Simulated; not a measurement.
ThS (wurtzite structure)

The computed numbers are results of PBEsol, scalar-relativistic (no spin polarisation) in a plane-wave PAW code at 420 eV, Γ-centred 10×10×4 mesh, 0.05 eV Gaussian smearing; PAW files: the program's generated set soft_2.

```
CELL_PARAMETERS angstrom
3.74807 0.00000 0.00000
-1.87403 3.24592 0.00000
0.00000 0.00000 9.00174
ATOMIC_POSITIONS crystal
Th 0.66667 0.33333 0.96282
Th 0.33333 0.66667 0.46282
S 0.66667 0.33333 0.66238
S 0.33333 0.66667 0.16238
```

This is a trial structure; measured cells of the compound in the Crystallography Open Database are in space group Fm-3m (rock salt).

The cell is relaxed to zero pressure at this level.

The cell has space group P6_3mc (read at 0.01 Å). In it the stress is 0.01, 0.01, 0.01, 0.00, 0.00, 0.00 GPa and the largest force component 0.001 eV/Å. Each change below starts from this cell, without further relaxation. Stress is in GPa, positive in compression, in the order xx, yy, zz, yz, xz, xy; energies are counted from the cell above and are free energies with the smearing's entropy, which match forces and stress in a metal.

**Question.** What happens when atom 1 (Th) is moved by 0.02 Å along z?

**Answer.** The energy changes by 2.4 meV per cell, and the force on it along the shift is -0.239 eV/Å (−F/u = 11.95 eV/Å²). Stress: 0.18, 0.18, -0.10, 0.00, 0.00, 0.00.
| atom | Fx (eV/Å) | Fy | Fz |
| --- | --- | --- | --- |
| Th1 | 0.000 | 0.000 | -0.239 |
| Th2 | 0.000 | 0.000 | 0.024 |
| S3 | 0.000 | 0.000 | 0.094 |
| S4 | 0.000 | 0.000 | 0.121 |
In a harmonic crystal the energy would rise by −½F·u = ½ × 11.95 × 0.02² eV = 2.4 meV, which matches.

**Question.** What stress follows from an engineering strain of 1 % in xy, atoms carried along?

**Answer.** 0.02, 0.03, 0.00, 0.00, 0.00, -0.37 GPa; the energy changes by 1.3 meV per cell.
| atom | Fx (eV/Å) | Fy | Fz |
| --- | --- | --- | --- |
| Th1 | 0.029 | 0.000 | 0.000 |
| Th2 | -0.029 | 0.000 | 0.000 |
| S3 | 0.032 | 0.000 | 0.000 |
| S4 | -0.032 | 0.000 | 0.000 |
The change of the stress over the strain gives a clamped-atom stiffness of about 37 GPa for this component.
In a harmonic crystal the energy would rise by V(½Cε² − σ₀ε), with σ₀ the stress of the unstrained cell, = 1.3 meV, which matches.

Scalar-relativistic only: spin–orbit splittings of the heavy atoms' levels are missing.

Time and hardware: 3 timed runs behind this (PBEsol single point; inputs of 4 atoms) took 8.5 to 31 s of wall time each, on 4 threads (processor not recorded). The program was a development build.
